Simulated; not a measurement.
## A decomposition energy, worked out: KCu4I

The calculation used DFT PBE, scalar-relativistic, plane waves, PAW. All cells share a 420 eV cutoff and Γ-centred k meshes spaced about 0.3 Å⁻¹ or finer (0.25 for metals, 2π included). No spin polarisation.

Formation energies are uncorrected and refer to the elements' standard structures at the same level.

Temperature and zero-point effects are left out. Spin–orbit coupling, which can matter for I, is left out. No Hubbard U is applied to the 3d shell of Cu. The reference form of I is held partly by dispersion forces, which this level lacks.

A trial structure of KCu4I (reached from: a relaxed cell, shaken at random and relaxed again; relaxed: space group Imm2 (No. 44), a = 4.245 Å, b = 4.817 Å, c = 14.739 Å) has a formation energy of -0.047 eV/atom. At its composition the lowest mixture among the elements and 5 reference phases computed alike (others may be missing) consists of these:

```
     phase             source  ΔE_f (eV/atom)
Cu (solid)            element           0.000
KI (Fm-3m)  Materials Project          -1.503
```

Question: Write the balanced decomposition and find its energy per atom, per formula unit and per mole of formula units.

Answer: Balancing K, Cu and I gives KCu4I → 4 Cu + KI. The left side holds 6 atoms, and the products take 4/6 (Cu) and 2/6 (KI) of them. The mixture therefore lies at 4/6 × (0.000) + 2/6 × (-1.503) = -0.501 eV/atom. The reaction energy is -0.501 − (-0.047) = -0.454 eV/atom. Times 6 atoms that is -2.724 eV per KCu4I, and times 96.485 it is -263 kJ per mole of KCu4I. Decomposition is downhill, so the trial structure is unstable against this mixture.
